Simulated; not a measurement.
MgS (zinc blende, F-43m), a = 5.6975 Å, b = 5.6975 Å, c = 5.6975 Å, α = 90.00°, β = 90.00°, γ = 90.00°; the cell used has 2 atoms.

Relaxed with PBE.

Question: Give the optical modes at the zone centre with their infrared and Raman activity from DFPT, DFT-PBE with PAW potentials.

Answer: Transverse frequencies, without the LO–TO term; a row sums one degenerate level.

```
ω (cm⁻¹)  degeneracy  IR ((D/Å)²/amu)  Raman (Å⁴/amu)  activity  symmetry
--------  ----------  ---------------  --------------  --------  --------
323                3            18.14             6.7  IR+Raman        T2
```

Question: How high does the top mode go among those that the LO–TO term moves?

Answer: 416 cm⁻¹ for q along x.

A made-up cell: these elements were put on the sites of a structure type; the Crystallography Open Database copy checked does not list it. COD files the formula under space group No. 225, so this cell is another polymorph or a model. Its standing as an ambient phase is unchecked. The cell was relaxed with PBE under the symmetry of its start; phonons on a q-mesh show no instability.

Potentials: the later of the program's two PAW sets.
